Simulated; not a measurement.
TiCu:
```xyz
4
Lattice="3.1248 0.0000 0.0000 0.0000 3.1248 0.0000 0.0000 0.0000 5.9176" Properties=species:S:1:pos:R:3 pbc="T T T"
Ti     0.0000     1.5624     2.1040
Ti     1.5624     0.0000     3.8136
Cu     0.0000     1.5624     5.2621
Cu     1.5624     0.0000     0.6555
```

Relaxed with PBE. Special points in fractions of this cell's reciprocal vectors: Γ (0.000, 0.000, 0.000); X (0.000, 0.500, 0.000); M (0.500, 0.500, 0.000); Z (0.000, 0.000, 0.500); R (0.000, 0.500, 0.500); A (0.500, 0.500, 0.500).

Problem. List the band energies nearest the Fermi level at these points for DFT-PBE with PAW potentials.

Solution. In eV from the Fermi level; about four levels below and three above (degenerate sets whole), none deeper than 8.9 eV; points with the same levels are listed once.

| k | below | above |
|---|---|---|
| Γ | -2.91 -2.91 -2.47 -1.80 -1.06 | 0.77 0.77 1.03 |
| X | -2.23 -2.23 -1.04 -1.04 | 0.48 0.48 0.72 0.72 |
| M | -1.75 -1.75 -1.58 -1.58 | 0.28 0.28 1.61 1.61 |
| Z | -2.88 -2.88 -2.48 -1.51 -1.00 | 1.03 1.03 1.04 |
| R | -1.21 -1.21 -0.11 -0.11 | 0.68 0.68 1.36 1.36 |
| A | -1.37 -1.37 -0.71 -0.71 | 1.63 1.63 3.12 3.12 |

Space group P4/nmm. The first step of the workflow began from a Materials Project structure, measured or hypothetical; the Crystallography Open Database files this formula in space group No. 129, but the cells were not matched. Whether it is the stable phase at ambient conditions was not checked. The PBE relaxation kept the symmetry of its start; whether a distortion lowers the energy is not shown. No spin polarisation was allowed.

Potentials: the later of the program's two PAW sets.
